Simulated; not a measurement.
BaNbHO2 in space group P4/mmm (No. 123; Ba on 1d, Nb on 1a, O on 2f, H on 1b) at seven volumes, r²SCAN in a plane-wave PAW code, shape and atoms relaxed at each. One row is withheld.

| V (Å³/atom) | P (GPa) |
|---|---|
| 12.339 | 15.26 |
| 12.746 | ? |
| 13.153 | 4.28 |
| 13.560 | 0.00 |
| 13.966 | -3.62 |
| 14.373 | -6.69 |
| 14.780 | -9.25 |

Question: Fit the shown pressures and predict the withheld one.

Answer: Third-order Birch–Murnaghan: P = (3/2)B₀(x^(7/2) − x^(5/2))[1 + (3/4)(B′ − 4)(x − 1)] with x = (V₀/V)^(2/3). Least squares on the six rows gives V₀ = 13.560 Å³/atom, B₀ = 130.6 GPa, B′ = 4.52. At V = 12.746, x = 1.0421 and P = 9.30 GPa. The run itself gave 9.32 GPa.

The start of the workflow was typed in or built on a structure type; neither database checked (COD, Materials Project) lists it. Its standing as an ambient phase is unchecked. The cell was relaxed with r²SCAN under the symmetry of its start; its stability against distortions is not shown here. The workflow began spin-polarised and lost its moments. The cell computed holds one magnetic atom, so no antiferromagnetic order was within reach. Scalar-relativistic: spin–orbit coupling is off unless named, which matters more the heavier the elements.

Potentials: the earlier of the program's two PAW sets. The files were generated under PBE; for other functionals the program regenerates the frozen cores, and for LDA and PBEsol the local potential too.
